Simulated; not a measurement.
Data:

Relaxed SrHfO₃ (cubic perovskite):

```
CELL_PARAMETERS angstrom
      8.13648     0.00000     0.00000
      4.06824     4.06824     0.00000
      4.06824     0.00000     4.06824
ATOMIC_POSITIONS crystal
  Sr 0.75000 0.50000 0.50000
  Sr 0.25000 0.50000 0.50000
  Hf 0.00000 0.00000 0.00000
  Hf 0.50000 0.00000 0.00000
  O  0.75000 0.50000 0.00000
  O  0.25000 0.50000 0.00000
  O  0.25000 0.00000 0.00000
  O  0.75000 0.00000 0.00000
  O  0.75000 0.00000 0.50000
  O  0.25000 0.00000 0.50000
```

A phonon eigenvector at R = (0.5, 0.5, 0.5) is frozen into this cell: atom i moves by Q times the vector below, so Q is the largest atomic displacement, in Å. The cell is held. It is one choice among 3 degenerate patterns. (q is in reciprocal vectors of the primitive cell; the cell shown is doubled to hold the pattern.)

```tsv
atom	x	y	z
O5	0.000	0.000	-1.000
O6	0.000	0.000	1.000
O9	0.000	1.000	0.000
O10	0.000	-1.000	0.000
```

Atoms not listed stay in place.

All values below come from LDA (plane waves to 420 eV, PAW, scalar-relativistic). k mesh 8×8×8 (Γ-centred), Fermi-Dirac smearing 0.05 eV. Energies are smeared free energies. Spin-orbit coupling is left out, though Hf is heavy. SrHfO3 is run without spin polarisation. SrHfO3 was relaxed with its symmetry unable to fall. ΔE is measured from the undisplaced structure.

The scan covers Q from -0.660 to 0.660 Å in 13 points.

Q: Is this a single well or a double well?

A: A double well: the undisplaced structure is a maximum between two minima.

Q: Which space group does the distorted structure have?

A: I4/mcm (No. 140), lowered from Pm-3m.

Q: What is the energy change at Q = 0.660 Å?

A: 129 meV/cell.

Q: By a smooth curve through the points, how far does the most displaced atom move to reach the deepest minimum?

A: 0.44 Å from zero.

Q: By a smooth curve, how deep is the well, measured from the undisplaced structure?

A: 372 meV/cell, cell held fixed.

(A displaced cell: forces are minus the slopes of the energy, force constants its curvatures, and phonons follow from these.)
